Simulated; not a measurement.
Relaxed-ion elastic tensor of MgSe (rock salt, Fm-3m) in GPa (Voigt order), plane-wave PAW LDA; density 4.38 g/cm³, 19.59 Å³ per atom.

```
 135  35.9  35.9   0.0   0.0   0.0
35.9   135  35.9   0.0   0.0   0.0
35.9  35.9   135   0.0   0.0   0.0
 0.0   0.0   0.0  45.7   0.0   0.0
 0.0   0.0   0.0   0.0  45.7   0.0
 0.0   0.0   0.0   0.0   0.0  45.7
```

Q: Is the crystal mechanically stable?

A: Yes: the smallest eigenvalue of C is 45.7 GPa.

Q: Work out the Voigt, Reuss and Hill averages.

A: K_V = 69.1, K_R = 69.1, K_H = 69.1; G_V = 47.3, G_R = 47.2, G_H = 47.3 GPa.

Q: Give Young's modulus, Poisson's ratio, Pugh's ratio and the universal anisotropy index.

A: E = 9KG/(3K + G) = 116 GPa; ν = 0.22; K/G = 1.46 (brittle by the Pugh limit of 1.75); A_U = 5G_V/G_R + K_V/K_R − 6 = 0.01.

Q: Estimate the sound speeds and the Debye temperature.

A: v_l = √((K + 4G/3)/ρ) = 5490 m/s, v_t = √(G/ρ) = 3290 m/s, mean 3640 m/s; Θ = (h/k)(3n/4πV)^(1/3) v_m = 402 K.

Q: Give the Zener ratio and Young's modulus along [100], [110] and [111].

A: A = 2C44/(C11 − C12) = 0.92; 1/E = S11 − 2(S11 − S12 − S44/2)Γ with Γ = 0, 1/4, 1/3 gives 120, 114, 112 GPa.

The cell was relaxed with LDA under the symmetry of its start; phonons on a q-mesh show no instability.

Potentials: the later of the program's two PAW sets.
